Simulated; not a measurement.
With PBEsol in a plane-wave PAW code, NbN in the NiAs type structure (P6_3/mmc) relaxes to a = 2.959 Å, c = 5.507 Å. Nb has 6 nearest neighbours from 2.19 Å (trigonal prismatic); N has 6 nearest neighbours from 2.19 Å (octahedral). Its formation energy from the elements is -1.31 eV/atom, with no fitted shifts.

Electronic character: metallic (no gap). Gap from PBEsol with spin–orbit coupling: none (metallic).

The bulk modulus is 341 GPa. The relaxed-ion elastic constants in GPa are C11 = 621, C12 = 221, C13 = 181, C33 = 662, C44 = 211. The elastic constants imply a Debye temperature near 755 K. Bader charges are Nb +1.59, N -1.59 e.

The workflow started from a Materials Project entry (that database holds measured and hypothetical structures alike); the Crystallography Open Database files this formula in space group No. 194, but the cells were not matched. It is not the phase usual at ambient conditions (space group No. 225). The cell was relaxed with PBEsol under the symmetry of its start; its stability against distortions is not shown here. The run is not spin-polarised. As this level gives no gap, shear constants depend on the k-mesh and smearing (Fermi–Dirac, 0.1 eV here). The references are the lowest solids computed at this level, not always the standard phases (solids in place of the gases). Scalar-relativistic: spin–orbit coupling is off unless named, which matters more the heavier the elements.

Potentials: the later of the program's two PAW sets.
